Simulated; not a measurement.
The relaxed structure here is a generated cell of NbSi2: the first start was made by placing the elements on the sites of a structure type, and the end was not matched to a known phase here, so it may be hypothetical. Known forms of NbSi2 include space group No. 180.

One stationary structure of NbSi2. The numbers are results of r2SCAN (plane waves to 500 eV, PAW, scalar-relativistic), not measurements.

```cif
data_Nb2Si4
_chemical_formula_sum 'Si4 Nb2'
_space_group_name_H-M_alt 'P 1'
_space_group_IT_number 1
_cell_length_a 3.51406
_cell_length_b 3.51406
_cell_length_c 9.17595
_cell_angle_alpha 90.000
_cell_angle_beta 90.000
_cell_angle_gamma 120.000
loop_
_space_group_symop_operation_xyz
  'x, y, z'
loop_
_atom_site_label
_atom_site_type_symbol
_atom_site_fract_x
_atom_site_fract_y
_atom_site_fract_z
_atom_site_occupancy
Si1 Si 0.33333 0.66667 0.01866 1
Si2 Si 0.66667 0.33333 0.51866 1
Si3 Si 0.00000 0.00000 0.15465 1
Si4 Si 0.00000 0.00000 0.65465 1
Nb1 Nb 0.33333 0.66667 0.32669 1
Nb2 Nb 0.66667 0.33333 0.82669 1
```

Problem. Find the space group and the Wyckoff positions (tolerance 0.01 Å).

Solution. Space group P6₃mc (No. 186); a = b = 3.5141 Å, c = 9.1760 Å, α = β = 90.00°, γ = 120.00°

```json
[
 {"atom": "Si", "site": "2b", "symmetry": "3m.", "x": "0.3333", "y": "0.6667", "z": "0.0187"},
 {"atom": "Si", "site": "2a", "symmetry": "3m.", "x": "0.0000", "y": "0.0000", "z": "0.1547"},
 {"atom": "Nb", "site": "2b", "symmetry": "3m.", "x": "0.3333", "y": "0.6667", "z": "0.3267"}
]
```

Problem. Give the shortest distances between elements (the closest pairs, up to four, under 3.6 Å).

Solution. Si–Si 2.38 Å; Nb–Si 2.57 Å; Nb–Nb 3.51 Å.

```json
{
  "volume_per_atom": "16.35 Å³",
  "band_gap": "zero (metallic)",
  "Density of states at the Fermi level": "about 0.48 states/eV/atom (0.05 eV Fermi–Dirac broadening, 15×15×5 k-mesh)"
}
```

No spin polarisation in the result.

The run could not lose the symmetry of its start, so the end can be a saddle point.
